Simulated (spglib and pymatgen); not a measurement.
**CuF₂: one structure**

```cif
data_Cu2F4
_chemical_formula_sum 'Cu2 F4'
_space_group_name_H-M_alt 'P21/c'
_space_group_IT_number 14
_space_group_name_Hall '-P 2ybc'
_cell_length_a 3.29142
_cell_length_b 4.52332
_cell_length_c 5.30623
_cell_angle_alpha 90.000
_cell_angle_beta 120.467
_cell_angle_gamma 90.000
loop_
_atom_site_label
_atom_site_type_symbol
_atom_site_symmetry_multiplicity
_atom_site_Wyckoff_symbol
_atom_site_fract_x
_atom_site_fract_y
_atom_site_fract_z
_atom_site_occupancy
Cu1 Cu 2 b 0.50000 0.50000 0.50000 1
F1 F 4 e 0.23757 0.79921 0.20689 1
```

Task: List the strongest reflections for Fe Kα radiation (λ = 1.93735 Å).

Result: Simulated powder pattern, Fe Kα, λ = 1.93735 Å (kinematic, ideal powder, no thermal factors, no anomalous dispersion; the 30 strongest lines at most, above 1 %, up to 2θ = 90°):

```csv
2θ (°),d (Å),I/Imax (%),hkl
35.06,3.216,100,(011)
39.93,2.837,29,(100)
42.94,2.647,36,(-1 1 1)
45.47,2.507,12,(-1 0 2)
47.54,2.403,11,(110)
50.12,2.287,4.6,(002)
50.72,2.262,4.9,(020)
52.44,2.192,6.6,(-1 1 2)
56.67,2.041,1.7,(012)
57.08,2.027,2.1,(021)
63.98,1.829,21,(111)
66.43,1.768,15,(120)
70.46,1.679,17,(-1 2 2)
72.08,1.646,14,(-1 1 3)
72.84,1.632,12,(-2 0 2)
74.08,1.608,19,(022)
79.68,1.512,8.3,(-2 1 1)
83.42,1.456,6.3,(102)
84.21,1.445,6.0,(013)
85.14,1.432,5.9,(031)
87.24,1.404,8.3,(-2 1 3)
```

Structure: Materials Project mp-1229, relaxed with DFT. By spglib and pymatgen, symprec 0.01 Å.
